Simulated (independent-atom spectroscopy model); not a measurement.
Simulated microprobe data: single-scattering Monte Carlo (8000 tracks, Dirac elastic cross sections, Joy-Luo stopping), k-ratios against notional pure-element standards, absorption on the way out, no fluorescence or Coster-Kronig feeding. H to Be give no line.

Task: At 15 keV and take-off angle 52.5° a compound of density 7.668 g/cm³ gives the k-ratios La Lα 0.306, Si Kα 0.192, Ir Mα 0.357. It holds only these elements. What is its simplest formula?

Result: The composition follows by iterating the matrix correction: LaSi₃Ir, with mass fractions La 33.4 %, Si 20.3 %, Ir 46.3 %. The matrix corrections, mass fraction over k-ratio, are La 1.09, Si 1.06, Ir 1.30; the escaping fractions of the generated X-rays are La 0.91, Si 0.68, Ir 0.68.

Run: 0.68 s of CPU time on 1 thread of Intel(R) Xeon(R) Processor @ 2.60GHz (shared host), peak memory 0.87 GiB. The time includes the standards where they had not yet been cached.
